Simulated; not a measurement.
A: hypothetical PtSe₂ (2H-MoS2 type, space group P6_3/mmc), a = b = 3.5911 Å, c = 11.2512 Å, α = β = 90.00°, γ = 120.00°
B: SnSe (GeS type, space group Pnma), a = 11.5358 Å, b = 4.1209 Å, c = 4.5782 Å, α = 90.00°, β = 90.00°, γ = 90.00°
C: MoS2 (3R-MoS2 type, space group R3m), a = b = 3.175 Å, c = 18.585 Å, α = β = 90.00°, γ = 120.00°
D: hypothetical Ta2N (anti-CdI2 type), a = 3.0667 Å, b = 3.0667 Å, c = 4.8845 Å, α = 90.00°, β = 90.00°, γ = 120.00°

Scan: energy against volume (even scaling of the relaxed cell, symmetry kept). All come from one method, each on a k mesh of its own. All were relaxed with their symmetry unable to fall. MoS2 is run without spin polarisation. PtSe2 is run without spin polarisation. PtSe2 was placed on the 2H-MoS2 prototype; in this space group it isn't among the measured cells at hand, so it is a hypothetical phase, unless it forms under other conditions; the measured ambient cells at hand have space group No. 164. Spin-orbit coupling is left out. Ta2N is run without spin polarisation. Ta2N was placed on the CdI2 prototype; in this space group it isn't among the measured cells at hand, so it is a hypothetical phase, unless it forms under other conditions. This is one of several known forms of MoS2; the measured ambient cells at hand have space group No. 194.

Question: Rank these by bulk modulus at fixed cell shape (fitted) (highest first), as r2SCAN+rVV10 (plane waves to 500 eV, PAW, scalar-relativistic) gives it.

Answer: D (297 GPa), C (76.5 GPa), A (48.4 GPa), B (32.0 GPa)

(Under strain, the slope of the energy per volume gives the stress and its curvature an elastic modulus.)
